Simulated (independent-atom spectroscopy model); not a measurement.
X-ray reflectivity of PbS / InP

Simulated: specular X-ray reflectivity by Parratt recursion with Névot-Croce roughness and Henke factors; no beam divergence or background; θ is the grazing angle of incidence, not 2θ. Photon energy 8047.8 eV; layers from the top.

```
layer  density (g/cm³)  thickness (nm)  roughness of its top (nm)
  PbS             6.85            10.7                       0.15
  InP             4.81       substrate                       0.75
```

(θ (°), log₁₀ R): (0.100, -0.03), (0.150, -0.04), (0.200, -0.06), (0.250, -0.10), (0.300, -0.21), (0.350, -0.52), (0.400, -0.88), (0.450, -1.32), (0.500, -1.77), (0.550, -2.03), (0.600, -2.09), (0.650, -2.13), (0.700, -2.23), (0.750, -2.40), (0.800, -2.61), (0.850, -2.84), (0.900, -2.98), (0.950, -3.03), (1.000, -3.03), (1.050, -3.06), (1.100, -3.14), (1.150, -3.26), (1.200, -3.41), (1.250, -3.54), (1.300, -3.62), (1.350, -3.65), (1.400, -3.67), (1.450, -3.70), (1.500, -3.76), (1.550, -3.84), (1.600, -3.94), (1.650, -4.03), (1.700, -4.09), (1.750, -4.12), (1.800, -4.15), (1.850, -4.18), (1.900, -4.23), (1.950, -4.29), (2.000, -4.36), (2.050, -4.42)

The reflectivity stays below one half from 0.35° on. Away from its ends the grid shows no minima deeper than 0.02 in log₁₀ R, and log₁₀ R is -4.4 at 2.05°.
